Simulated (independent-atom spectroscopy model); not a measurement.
**X-ray reflectivity of IrO₂ / LiF / SiC**

Simulated: specular X-ray reflectivity by Parratt recursion with Névot-Croce roughness and Henke factors; no beam divergence or background; θ is the grazing angle of incidence, not 2θ. Photon energy 17479.3 eV; layers from the top.

| layer | density (g/cm³) | thickness (nm) | roughness of its top (nm) |
| --- | --- | --- | --- |
| IrO₂ | 10.57 | 2.79 | 0.36 |
| LiF | 2.56 | 50.3 | 0.81 |
| SiC | 3.21 | substrate | 0.26 |

```tsv
θ (°)	log₁₀ R
0.06	-0.03
0.07	-0.04
0.08	-0.04
0.09	-0.05
0.1	-0.07
0.11	-0.07
0.12	-0.22
0.13	-0.37
0.14	-0.71
0.15	-0.54
0.16	-0.70
0.17	-0.83
0.18	-0.76
0.19	-0.87
0.2	-1.01
0.21	-0.96
0.22	-1.01
0.23	-1.17
0.24	-1.18
0.25	-1.17
0.26	-1.28
0.27	-1.38
0.28	-1.36
0.29	-1.39
0.3	-1.53
0.31	-1.57
0.32	-1.55
0.33	-1.63
0.34	-1.76
0.35	-1.76
0.36	-1.76
0.37	-1.87
0.38	-1.98
0.39	-1.96
0.4	-1.99
0.41	-2.12
0.42	-2.20
0.43	-2.17
0.44	-2.23
0.45	-2.37
0.46	-2.42
0.47	-2.40
0.48	-2.49
0.49	-2.63
0.5	-2.64
0.51	-2.63
0.52	-2.76
0.53	-2.90
0.54	-2.87
0.55	-2.88
0.56	-3.04
0.57	-3.15
0.58	-3.10
0.59	-3.14
0.6	-3.33
0.61	-3.39
0.62	-3.32
0.63	-3.41
0.64	-3.61
0.65	-3.59
```

The reflectivity stays below one half from 0.13° on. Away from its ends the grid shows 10 minima deeper than 0.02 in log₁₀ R, and log₁₀ R is -3.6 at 0.65°. Above the critical angle this step would barely resolve the fastest fringes.
